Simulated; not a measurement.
## Property card for SiS2

SiS2:
```
SiS2
1.0
   -2.77107     4.82382     2.76143
    2.77107    -4.82382     2.76143
    2.77107     4.82382    -2.76143
S Si
4 2
Direct
  0.88257   0.79016   0.67273
  0.38257   0.70984   0.09241
  0.61743   0.29016   0.90759
  0.11743   0.20984   0.32727
  0.75000   0.75000   0.00000
  0.25000   0.25000   0.00000
```

Space group Ibam (No. 72); conventional cell a = 5.542 Å, b = 9.648 Å, c = 5.523 Å, α = 90.00°, β = 90.00°, γ = 90.00°.

Method: the unnamed program at the r²SCAN+D4 level (PAW). Geometry: relaxed at this level of theory. Other levels are named where they apply.

Cell and energy:

- Volume per atom = 24.61 Å³
- Density = 2.07 g/cm³
- Formation energy from the elements (no fitted shifts) = -0.75 eV/atom

Electronic structure:

* **Band gap**: 3.16 eV (indirect)
* **Valence-band maximum**: on the Σ0–Γ line, 18 % of the way from Σ0 (k = 0.271, -0.271, -0.276 in fractions of the reciprocal vectors)
* **Conduction-band minimum**: on the G0–X line, 44 % of the way from G0 (k = 0.406, 0.406, -0.406 in fractions of the reciprocal vectors) (2 equivalent valleys)
* **Smallest direct gap on the standard path**: 3.51 eV
* **Electron effective mass**: 0.71, 0.98, 0.98 mₑ (principal values)
* **Hole effective mass**: 1.1, 1.3, 4.0 mₑ (principal values)

Mechanics:

* **Bulk modulus (Birch–Murnaghan fit)**: 11.1 GPa
* **Pressure derivative B′**: 9.1

Charges:

- Bader charges: S -1.36, Si +2.72 e

The r²SCAN+D4 relaxation kept the symmetry of its start. The references are the lowest solids computed at this level, not always the standard phases.

Potentials: the later of the program's two PAW sets.
